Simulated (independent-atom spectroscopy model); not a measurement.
Model calculation of the angle-resolved photoelectron peak ratio of a uniform film on a substrate, with effective attenuation lengths from TPP-2M inelastic mean free paths (nominal band gaps) corrected for elastic scattering by the single-scattering albedo, Dirac-Hartree-Slater cross sections, magic-angle geometry in the dipole approximation. Angles are from the surface normal. Film NbN (7.79 g/cm³) on InP (4.81 g/cm³), photon energy 1486.7 eV, peaks Nb 3p3/2 (film) and In 3d5/2 (substrate).

Attenuation lengths: 1.51 nm for the film peak in the film, 1.41 nm for the substrate peak in the film and 1.98 nm in the substrate.

Q: The model is R = R∞·[1 − exp(−d/(L_f cos θ))]/exp(−d/(L_s cos θ)), with L_f and L_s the lengths of the film and substrate peaks in the film, and R∞ = 0.7156 the ratio of the two bulk signals. How thick is the film?

| emission angle (°) | film/substrate ratio |
| --- | --- |
| 0 | 36.9 |
| 10 | 39.2 |
| 20 | 47.8 |
| 30 | 68.8 |
| 40 | 126 |
| 45 | 194 |

A: d = 5.6 nm. At normal emission 1 − exp(−d/L_f) = 0.976 and exp(−d/L_s) = 0.0189, which gives R ≈ 36.9.
